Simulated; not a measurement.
An input:

Input:
```yaml
crystal:
  lattice:
    - [2.6762413265, 0.0, 0.0]
    - [-1.3381206633, 2.3176929754, 0.0]
    - [0.0, 0.0, 4.2208890913]
  atoms:
    - { symbol: Ru, position: [0.3333333333, 0.6666666667, 0.75] }
    - { symbol: Ru, position: [0.6666666667, 0.3333333333, 0.25] }
kpoints:
  mp_grid: { grid: [17, 17, 10] }
basis: { xc_grid: 2 }
hamiltonian:
  xc: lda
  pseudopotentials: { kind: paw }
scf:
  occupations: { method: gaussian, width: 0.1 }
relax:
  f_tol: 0.002
  max_steps: 60
  cell: { stress_tol: 0.015 }
output: { eigenvalues: true }
```

**Question.** How many symmetry operations and irreducible k-points will the run report?

**Answer.** 24 operations, 198 of 2890 k-points.

**Question.** With a cutoff of 420 eV, how many plane waves at Γ?

**Answer.** 537.

It took very roughly 40 core-seconds on shared server cores.

Space group P6_3/mmc (hcp (Mg type)). The cell was relaxed with LDA under the symmetry of its start. The run is not spin-polarised.

Potentials: the later of the program's two PAW sets.

The program is a plane-wave DFT code.
